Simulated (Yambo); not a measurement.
Yambo run on a free-standing InSe monolayer (symmetry P-6m2, slab cell 19.6 Å high). The wavefunctions are PBE (stringent potentials; pw.x of Quantum ESPRESSO, ONCV potentials, no spin-orbit coupling) ones on a 6×6×1 mesh (45 occupied bands); a = 4.0041 Å, b = 4.0041 Å, c = 19.6000 Å, α = 90.00°, β = 90.00°, γ = 120.00°.

Yambo input:

```
rim_cut
HF_and_locXC
RandQpts= 1000000
RandGvec= 2 Ry
CUTGeo= "slab z"
EXXRLvcs= 104 Ry
VXCRLvcs= 416 Ry
% QPkrange
 1 | 1 | 45 | 46 |
 2 | 2 | 45 | 46 |
 4 | 4 | 45 | 46 |
 7 | 7 | 45 | 46 |
%
```

k points by index: 1 = Γ, 2 = (0, 0.167), 4 = M, 7 = K.

Table of the .hf output:

```
#    K-point    Band    Eo [eV]    Ehf [eV]    Vxc [eV]    Vnlxc [eV]
#
    1    45    -0.072396    -2.102922    -12.52779    -14.55832
    1    46    1.678971    4.937848    -12.30301    -9.044130
    2    45    0.000000    -2.007330    -12.79107    -14.79840
    2    46    2.623984    6.265391    -13.27926    -9.637849
    4    45    -0.950500    -3.133947    -12.02806    -14.21150
    4    46    2.334858    5.670356    -10.57026    -7.234758
    7    45    -1.094879    -3.207162    -12.00390    -14.11619
    7    46    2.573123    5.921745    -9.721585    -6.372964
```
Exchange alone, without screening.

Geometry relaxed with PBEsol.
